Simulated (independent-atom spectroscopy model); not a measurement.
X-ray reflectivity of TiO₂ / MgO

Model calculation of the specular X-ray reflectivity by Parratt recursion with Névot-Croce roughness and Henke factors; no beam divergence or background; θ is the grazing angle of incidence, not 2θ. Photon energy 8047.8 eV; layers from the top.

```csv
layer,density (g/cm³),thickness (nm),roughness of its top (nm)
TiO₂,4.22,49,0.53
MgO,3.58,substrate,0.84
```

```
θ (°)  log₁₀ R
 0.07    -0.01
 0.09    -0.01
 0.11    -0.02
 0.13    -0.02
 0.15    -0.03
 0.17    -0.03
 0.19    -0.04
 0.21    -0.05
 0.23    -0.06
 0.25    -0.07
 0.27    -0.11
 0.29    -0.23
 0.31    -0.66
 0.33    -0.85
 0.35    -1.16
 0.37    -1.19
 0.39    -1.44
 0.41    -1.59
 0.43    -1.59
 0.45    -1.77
 0.47    -1.96
 0.49    -1.93
 0.51    -2.00
 0.53    -2.20
 0.55    -2.28
 0.57    -2.25
 0.59    -2.33
 0.61    -2.52
 0.63    -2.57
 0.65    -2.53
 0.67    -2.61
 0.69    -2.78
 0.71    -2.83
 0.73    -2.79
 0.75    -2.85
 0.77    -3.00
 0.79    -3.07
 0.81    -3.03
 0.83    -3.06
 0.85    -3.20
```

The reflectivity stays below one half from 0.31° on. Away from its ends the grid shows 5 minima deeper than 0.02 in log₁₀ R, and log₁₀ R is -3.2 at 0.85°.
